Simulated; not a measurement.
**Formation energy of RaS, relaxed from a wurtzite start to space group P6_3/mmc (read at 0.02 Å)**

Computed with an electronic-structure code (plane waves, PAW, 600 eV cutoff): PBEsol, scalar-relativistic, no spin polarisation, 6×6×4 k-mesh, Gaussian smearing of 0.05 eV. The datasets are the program's generated set soft_2.

This is a trial structure: the heavier alkaline earths' oxides and chalcogenides take the rock-salt structure.

The structure is hexagonal, space group P6_3/mmc (No. 194). Conventional cell: a = 5.469 Å, b = 5.469 Å, c = 6.480 Å, α = 90.00°, β = 90.00°, γ = 120.00°. Ra (site symmetry -6m2) has 5 S at 3.16 to 3.24 Å as nearest neighbours. S (site symmetry -6m2) has 5 Ra at 3.16 to 3.24 Å as nearest neighbours. (Shells end 15 % past the nearest neighbour.)

The elements were computed in their standard states with the same datasets, cutoff and functional (metals past bismuth relaxed, though not below 94.5 % of their measured volumes, the rest of the way estimated from pressure and bulk modulus). Absolute energies hang on the potentials; compare differences alone.

Energy of the relaxed cell (4 atoms, smearing extrapolated to zero): -32147.954 eV. Elements, in eV/atom: Ra -15185.392, S -884.892.

Question: What is the formation energy?

Answer: [-32147.954 − (2 × -15185.392 + 2 × -884.892)] / 4 = -1.85 eV/atom, or -178 kJ per mole of atoms.

The value is for 0 K, without zero-point energy. Uncorrected semilocal values for oxides, chalcogenides and halides often miss by tenths of an eV an atom. A negative value shows stability against the elements alone, not against other compounds or structures.

Formal charges Ra²⁺, S²⁻ balance and leave closed shells on every ion, so a band insulator is expected, and the gap is 2.30 eV.

Semilocal functionals underestimate band gaps, commonly by a third or more. Scalar-relativistic only: spin–orbit splittings of the heavy atoms' levels are missing.

Wall-clock times with 4 atoms in the input, where recorded: PBEsol fixed-volume relaxation (4 runs), 2.6 to 4 s each; PBEsol single point, 6.3 s. They ran on 4 threads of AMD EPYC 9R45 (Zen 5). Launch command: `dft run input.yaml --threads 4 --pin off --max-ram 4096MiB --backend cpu --events-out ev --progress --plain --runs-dir out`. The times give a sense of scale, and aren't a controlled comparison. The hosts were shared, and the program was a development build.
